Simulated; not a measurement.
A: Mg₂Ge (anti-fluorite), a = b = c = 6.421 Å, α = β = γ = 90.00°
B: KF (rock salt), a = 5.4208 Å, b = 5.4208 Å, c = 5.4208 Å, α = 90.00°, β = 90.00°, γ = 90.00°
C: GaN (zinc blende), a = b = c = 4.549 Å, α = β = γ = 90.00°
D: hypothetical Cu (diamond), a = 5.351 Å, b = 5.351 Å, c = 5.351 Å, α = 90.00°, β = 90.00°, γ = 90.00°

Scan: energy over volume and axial ratio (atoms clamped). All come from one method, each on a k mesh of its own. All were relaxed with their symmetry unable to fall. Cu is run without spin polarisation. Cu was placed on the diamond prototype; in this space group it isn't among the measured cells at hand, so it is a hypothetical phase, unless it forms under other conditions; the measured ambient cells at hand have space group No. 225.

Task: Put the candidates in order of shear modulus C′ = (C11 − C12)/2 (fitted), highest first, for PBE (plane waves to 420 eV, PAW, scalar-relativistic).

Result: C (61 GPa), A (43 GPa), B (22 GPa), D (-9 GPa)

(Under strain, the slope of the energy per volume gives the stress and its curvature an elastic modulus.)
